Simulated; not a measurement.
AgI:
```
AgI
1.0
    4.65026     0.00000     0.00000
   -2.32513     4.02724     0.00000
    0.00000     0.00000     7.59545
Ag I
2 2
Direct
  0.33333   0.66667   0.00238
  0.66667   0.33333   0.50238
  0.33333   0.66667   0.37752
  0.66667   0.33333   0.87752
```

Relaxed with r²SCAN. Special points in fractions of this cell's reciprocal vectors: Γ (0.000, 0.000, 0.000); M (0.500, 0.000, 0.000); K (0.333, 0.333, 0.000); A (0.000, 0.000, 0.500); L (0.500, 0.000, 0.500); H (0.333, 0.333, 0.500).

Problem. List the band energies nearest the valence-band maximum at these points for r²SCAN with spin–orbit coupling in a plane-wave PAW code.

Solution. In eV from the valence-band maximum; about four levels below and three above (degenerate sets whole), none deeper than 8.9 eV; points with the same levels are listed once.

```tsv
k	below	above
Γ	-0.04 -0.04 0.00 0.00	1.64 1.64 2.91 2.91
M	-1.21 -1.21 -0.84 -0.84	3.56 3.56 3.80 3.80
K	-1.64 -1.64 -1.58 -1.42 -1.42	4.41 4.54 4.54
A	-0.37 -0.37 -0.37 -0.37	2.91 2.91 2.91 2.91
L	-1.23 -1.23 -1.23 -1.23	3.49 3.49 3.49 3.49
H	-1.29 -1.29 -1.23 -1.23	4.14 4.14 4.24 4.24
```

Space group P6_3mc (wurtzite). The r²SCAN relaxation kept the symmetry of its start; of distortions, only those at the zone centre were tested. No spin polarisation was allowed.

Potentials: the earlier of the program's two PAW sets.
